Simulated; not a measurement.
Here is the system:

TiO2:
```xyz
12
Lattice="4.5382 0.0000 0.0000 0.0000 5.4947 0.0000 0.0000 0.0000 4.8797" Properties=species:S:1:pos:R:3 pbc="T T T"
Ti     2.2691     3.7096     3.6598
Ti     2.2691     1.7850     1.2199
Ti     0.0000     4.5324     1.2199
Ti     0.0000     0.9623     3.6598
O      3.3057     3.3968     0.3964
O      1.2325     2.0979     4.4833
O      3.5016     4.8452     2.8362
O      1.0366     0.6495     2.0435
O      1.0366     4.8452     4.4833
O      3.5016     0.6495     0.3964
O      1.2325     3.3968     2.0435
O      3.3057     2.0979     2.8362
```

This is the PBEsol-relaxed structure. x, y and z are the axes in which the lattice vectors are written.

**Question.** All from the unnamed program at the PBEsol level (PAW), unless another level is named. Estimate the Born charges (a third of the trace).

**Answer.** Ti +6.27, O -3.13 e.

**Question.** Give the electronic dielectric constant ε∞ (DFPT).

**Answer.** 8.10 (xx), 6.58 (yy), 7.64 (zz).

Space group Pbcn. This is a known high-pressure phase of the composition, computed here at zero pressure and temperature. The PBEsol relaxation kept the symmetry of its start; whether a distortion lowers the energy is not shown. The run is not spin-polarised.

Potentials: the earlier of the program's two PAW sets. The files were generated under PBE; for other functionals the program regenerates the frozen cores, and for LDA and PBEsol the local potential too.
